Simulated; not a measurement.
Fe2OS2:
```
CELL_PARAMETERS angstrom
      3.75968     0.00000     0.00000
      0.00000     3.75968     0.00000
      0.00000     0.00000    32.00000
ATOMIC_POSITIONS crystal
  O  0.00000 0.00000 0.50000
  Fe 0.50000 0.00000 0.50000
  Fe 0.00000 0.50000 0.50000
  S  0.50000 0.50000 0.54613
  S  0.50000 0.50000 0.45387
```
The run is spin-polarised.
The layer is periodic in x and y and isolated along z.

Relaxed with PBE.

Problem. All from plane-wave PAW PBE, unless another level is named. Give the magnetic order.

Solution. ferromagnetic.

Problem. What about the net moment?

Solution. 0.80 μB per atom.

Space group P4/mmm (V2Se2O-type). The layer was typed in or built on a layer type; whether it exists free-standing was not checked. The cell was relaxed with PBE under the symmetry of its start; whether a distortion lowers the energy is not shown. Spin order of the final state: ferromagnetic, chosen from 5 collinear starts compared on coarse meshes (ties went to the first, and starts can fall back to one state), not a proven ground state. No Hubbard U is applied.

Potentials: the later of the program's two PAW sets.
